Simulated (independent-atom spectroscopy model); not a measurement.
Calculated: angle-resolved photoelectron peak ratio of a uniform film on a substrate, with effective attenuation lengths from TPP-2M inelastic mean free paths (nominal band gaps) corrected for elastic scattering by the single-scattering albedo, Dirac-Hartree-Slater cross sections, magic-angle geometry in the dipole approximation. Angles are from the surface normal. Film Cu (8.32 g/cm³) on SiO₂ (2.2 g/cm³), photon energy 1486.7 eV, peaks Cu 2p3/2 (film) and O 1s (substrate).

Attenuation lengths: 0.775 nm for the film peak in the film, 1.21 nm for the substrate peak in the film and 2.59 nm in the substrate.

Question: The model is R = R∞·[1 − exp(−d/(L_f cos θ))]/exp(−d/(L_s cos θ)), with L_f and L_s the lengths of the film and substrate peaks in the film, and R∞ = 3.052 the ratio of the two bulk signals. How thick is the film?

```
emission angle (°)  film/substrate ratio
                 0                  3.98
                10                  4.06
                20                  4.31
                30                  4.78
                40                  5.62
                45                  6.28
                50                  7.19
                55                  8.53
```

Answer: d = 0.83 nm. At normal emission 1 − exp(−d/L_f) = 0.657 and exp(−d/L_s) = 0.504, which gives R ≈ 3.98.
